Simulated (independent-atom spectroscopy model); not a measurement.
# Simulated characterisation of Mg₂TiCr₃S₈

Density 3.126 g/cm³ (from a DFT-relaxed cell); formula mass 509 g/mol; mass fractions Mg 9.6 %, Ti 9.4 %, Cr 30.6 %, S 50.4 %.

**Photoelectron survey.** Peak areas are calculated for a homogeneous solid (computed cross sections, dipole angular factors, TPP-2M paths, tabulated binding energies of the elements, no chemical shifts). The TPP-2M gap parameter is set to 0, which shortens the paths if the solid is an insulator. At this photon energy non-dipole terms are ignored and TPP-2M is extrapolated. Listed are full shells bound by more than 14 eV, with kinetic energy above 150 eV and area above 1 % of the strongest (a doublet is listed only if both partners pass the cuts on binding and kinetic energy, and then whole if its stronger partner passes 1 %); Auger lines and the 2s levels of N, O and F are left out, and shallow levels are bands in real solids.

Conditions: photon energy 9251.7 eV, 45° between source and analyser.

```tsv
binding energy (eV)	assignment	relative intensity
42.2	Cr 3p	1.2
74.1	Cr 3s	2.1
162.5	S 2p3/2	1.5
163.6	S 2p1/2	0.76
230.9	S 2s	8.6
453.8	Ti 2p3/2	1.2
460.2	Ti 2p1/2	0.63
560.9	Ti 2s	3.5
574.1	Cr 2p3/2	5.7
583.8	Cr 2p1/2	3.1
696.0	Cr 2s	14.2
1303.0	Mg 1s	9.2
2472.0	S 1s	100.0
4966.0	Ti 1s	27.3
5989.0	Cr 1s	88.1
```

**X-ray optical constants.** With n = 1 − δ + iβ, δ and β are computed by summing Henke factors over the formula unit; they are rough near edges. The attenuation length counts photoabsorption alone, and no critical angle is given where β exceeds 0.3 δ.

```tsv
hν (eV)	δ	β	attenuation length (μm)	critical angle (°)
85.1	2.965e-02	1.602e-02	0.0724	–
91.84	2.608e-02	1.441e-02	0.0745	–
183.3	6.945e-03	8.674e-03	0.0621	–
188	7.098e-03	8.142e-03	0.0645	–
392.4	2.954e-03	1.241e-03	0.203	–
929.7	6.818e-04	1.670e-04	0.636	2.12
1750	1.948e-04	2.183e-05	2.58	1.13
4510.8	3.049e-05	2.065e-06	10.6	0.447
5414.7	2.103e-05	1.312e-06	13.9	0.372
12398.4	4.135e-06	1.063e-07	74.9	0.165
24100	1.086e-06	7.956e-09	515	0.0844
```

The total electron density is 0.910 per Å³.
